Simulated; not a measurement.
SiCO$_{4}$:
Space group I-4 (No. 82); a = 4.357 Å, b = 4.357 Å, c = 6.552 Å, α = 90.00°, β = 90.00°, γ = 90.00°

```tsv
atom	site	symmetry	x	y	z
Si	2a	-4..	0.0000	0.0000	0.0000
C	2c	-4..	0.0000	0.5000	0.2500
O	8g	1	0.1451	0.2811	0.1317
```
(The calculation used a cell of 6 atoms; values per cell refer to that cell.)

Relaxed at zero pressure with DFT-r²SCAN with PAW potentials.

### Question
The volume is lowered by 3 % and shape and atoms relax at that volume. What pressure results, and how do the axes share the change?

### Answer
2.2 GPa; a -1.4 %, b -1.4 %, c -0.2 %; the energy rises by 2 meV/atom.

### Question
The gap sampled on the k-mesh is 7.91 eV before. And after?

### Answer
8.06 eV.

### Question
Give the new structure.

### Answer

Space group I-4 (No. 82); a = b = 4.295 Å, c = 6.537 Å, α = β = γ = 90.00°

```
atom  site  symmetry       x       y       z
----  ----  --------  ------  ------  ------
Si      2a      -4..  0.0000  0.0000  0.0000
C       2c      -4..  0.0000  0.5000  0.2500
O       8g         1  0.1524  0.2818  0.1317
```

The phase is kept; no other phase was compared at this pressure.

The start of the workflow was typed in or built on a structure type; neither database checked (COD, Materials Project) lists it. Whether it is the stable phase at ambient conditions was not checked. The r²SCAN relaxation kept the symmetry of its start; whether a distortion lowers the energy is not shown.

Potentials: the later of the program's two PAW sets.
